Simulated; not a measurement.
BeTe (rock salt), relaxed and computed with several functionals (plane waves, PAW).

```tsv
functional	a (Å)	ΔH_f (eV/atom)	B₀ by P(V) fit (GPa)
r²SCAN	5.370	0.12	67.9
PBE	…	…	…
PBEsol	5.301	0.10	72.5
```

Complete the blanks.


- PBE, a (Å): 5.360
- PBE, ΔH_f (eV/atom): 0.15
- PBE, B₀ by P(V) fit (GPa): 66.8

Typed or built starts, not in the databases checked: BeTe, rock salt. Unstable at this level: BeTe, rock salt with PBEsol. All cells were relaxed under the symmetry of their starts (and spin orders); stability against distortions was not tested throughout. Spin–orbit coupling is left out wherever it is not named.

Potentials: the later of the program's two PAW sets.

The program is a plane-wave DFT code.

Formation energies count from the lowest solids of the elements computed at the same level, not from gases.
